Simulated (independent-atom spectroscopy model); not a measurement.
**Electron backscattering and penetration of Tl₄O₃**

Material: Tl₄O₃, density 10.141 g/cm³ (from a DFT-relaxed cell). Monte Carlo simulation with 6000 electron tracks, free-atom Dirac elastic cross sections and the Joy-Luo stopping power; no straggling, secondaries or channelling.

Beam tilt 0° from the normal.

| beam (keV) | backscatter coefficient | mean exit energy / beam energy | depth holding 99 % of tracks (nm) | median deposition depth (nm) | radius holding 90 % of exits (nm) |
| --- | --- | --- | --- | --- | --- |
| 7 | 0.45 | 0.76 | 210 | 58 | 98 |
| 15 | 0.45 | 0.76 | 650 | 180 | 330 |
| 20 | 0.46 | 0.77 | 1000 | 290 | 500 |

Run: 1.1 s of CPU time on 1 thread of Intel(R) Xeon(R) Processor @ 2.60GHz (shared host), peak memory 0.87 GiB.
